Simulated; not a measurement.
GeTe:
```
GeTe
1.0
    2.09363     1.20876     3.69112
   -2.09363     1.20876     3.69112
    0.00000    -2.41752     3.69112
Ge Te
1 1
Direct
  0.23163   0.23163   0.23163
  0.76837   0.76837   0.76837
```

Relaxed with r²SCAN. Special points in fractions of this cell's reciprocal vectors: Γ (0.000, 0.000, 0.000); T (0.500, 0.500, 0.500); H2 (0.762, 0.238, 0.500); H0 (0.500, -0.238, 0.238); L (0.500, 0.000, 0.000); S0 (0.369, -0.369, 0.000); S2 (0.631, 0.000, 0.369); F (0.500, 0.000, 0.500).

Task: List the band energies nearest the valence-band maximum at these points for plane-wave PAW r²SCAN.

Result: In eV from the valence-band maximum; about four levels below and three above (degenerate sets whole), none deeper than 8.9 eV; points with the same levels are listed once.

```csv
k,below,above
Γ,-5.06 -2.06 -1.89 -1.89,2.55 3.28 3.28
T,-8.87 -1.63 -1.63 -0.27,0.96 0.96 1.65
H2,-8.59 -4.96 -4.75 -0.92,1.44 5.39 5.44
L,-2.21 -2.13 -0.28,0.59 0.88 1.31
S0,-8.67 -5.25 -3.27 -2.66,3.22 3.73 5.28
F,-7.93 -5.30 -3.65 -3.65,2.30 5.41 6.30
```

Space group R3m. The r²SCAN relaxation kept the symmetry of its start; of distortions, only those at the zone centre were tested. Spin–orbit coupling is left out wherever it is not named.

Potentials: the later of the program's two PAW sets.
